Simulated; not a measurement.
Given:

AlIr:
Space group Pm-3m (No. 221); a = 3.0157 Å, b = 3.0157 Å, c = 3.0157 Å, α = 90.00°, β = 90.00°, γ = 90.00°

```tsv
atom	site	symmetry	x	y	z
Al	1a	m-3m	0.0000	0.0000	0.0000
Ir	1b	m-3m	0.5000	0.5000	0.5000
```

This is the PBE-relaxed structure.

All from PBE (plane waves, PAW), unless another level is named. Predict the formation energy from the elements (no fitted shifts).

-0.93 eV/atom.

And the density of states at the Fermi level?

0.20 states/eV per atom (mean over ±0.08 eV).

The first step of the workflow began from a Materials Project structure, measured or hypothetical; the Crystallography Open Database copy checked does not list it. With Al and Ir taken as one species the cell has the higher symmetry Im-3m, so it may be an ordered model of a mixed-site phase. Whether it is the stable phase at ambient conditions was not checked. The cell was relaxed with PBE under the symmetry of its start; its stability against distortions is not shown here. No spin polarisation was allowed. The references are the lowest solids computed at this level, not always the standard phases. Scalar-relativistic: spin–orbit coupling is off unless named, which matters more the heavier the elements.

Potentials: the later of the program's two PAW sets.
